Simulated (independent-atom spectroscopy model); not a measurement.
**X-ray reflectivity of MoS₂ / SiC**

Model calculation of the specular X-ray reflectivity by Parratt recursion with Névot-Croce roughness and Henke factors; no beam divergence or background; θ is the grazing angle of incidence, not 2θ. Photon energy 6930.3 eV; layers from the top.

```csv
layer,density (g/cm³),thickness (nm),roughness of its top (nm)
MoS₂,4.74,47.7,0.38
SiC,3.21,substrate,0.95
```

| θ (°) | log₁₀ R |
| --- | --- |
| 0.07 | -0.01 |
| 0.09 | -0.02 |
| 0.11 | -0.02 |
| 0.13 | -0.02 |
| 0.15 | -0.03 |
| 0.17 | -0.03 |
| 0.19 | -0.04 |
| 0.21 | -0.04 |
| 0.23 | -0.05 |
| 0.25 | -0.06 |
| 0.27 | -0.07 |
| 0.29 | -0.08 |
| 0.31 | -0.10 |
| 0.33 | -0.14 |
| 0.35 | -0.25 |
| 0.37 | -0.58 |
| 0.39 | -0.71 |
| 0.41 | -1.05 |
| 0.43 | -1.12 |
| 0.45 | -1.15 |
| 0.47 | -1.45 |
| 0.49 | -1.58 |
| 0.51 | -1.48 |
| 0.53 | -1.59 |
| 0.55 | -1.88 |
| 0.57 | -1.94 |
| 0.59 | -1.83 |
| 0.61 | -1.89 |
| 0.63 | -2.13 |
| 0.65 | -2.29 |
| 0.67 | -2.18 |
| 0.69 | -2.14 |
| 0.71 | -2.28 |
| 0.73 | -2.51 |
| 0.75 | -2.54 |
| 0.77 | -2.42 |
| 0.79 | -2.43 |
| 0.81 | -2.60 |
| 0.83 | -2.79 |
| 0.85 | -2.76 |
| 0.87 | -2.66 |
| 0.89 | -2.69 |
| 0.91 | -2.85 |
| 0.93 | -3.02 |
| 0.95 | -2.97 |
| 0.97 | -2.89 |
| 0.99 | -2.92 |
| 1.01 | -3.07 |
| 1.03 | -3.21 |
| 1.05 | -3.18 |
| 1.07 | -3.10 |
| 1.09 | -3.12 |
| 1.11 | -3.25 |
| 1.13 | -3.39 |
| 1.15 | -3.37 |
| 1.17 | -3.30 |
| 1.19 | -3.31 |
| 1.21 | -3.42 |
| 1.23 | -3.55 |
| 1.25 | -3.55 |

The reflectivity stays below one half from 0.37° on. Away from its ends the grid shows 8 minima deeper than 0.02 in log₁₀ R, and log₁₀ R is -3.6 at 1.25°.
